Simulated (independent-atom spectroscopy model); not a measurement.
Calculated for a thin film: kinematic factor at the mean atomic weight, Rutherford cross section in the laboratory frame with L'Ecuyer screening, area = atoms × cross section. Energy loss, isotope splitting and nuclear resonances are left out, resolution is ideal, and atoms about as light as the ion give no peak. Conditions: 2 MeV ⁷Li ions, scattering angle 170°.

Q: Which composition gives this spectrum?

```csv
energy (keV),relative intensity
309,1.1
1606,70.9
1665,100.0
```

In this model the signal per atom, relative to the largest, is 0.0108 for the peak at 309, 0.709 for the peak at 1606, 1.00 for the peak at 1665.

A. Eu₂I₂O
B. Eu₂I₃O
C. Eu₄I₆O
D. EuIO

A: D. Assignments: 309 O, 1606 I, 1665 Eu. Intensity over signal per atom gives O 1.1/0.0108 ≈ 100, I 70.9/0.709 ≈ 100, Eu 100.0/1.00 ≈ 100, in the ratio 1 : 1 : 1.
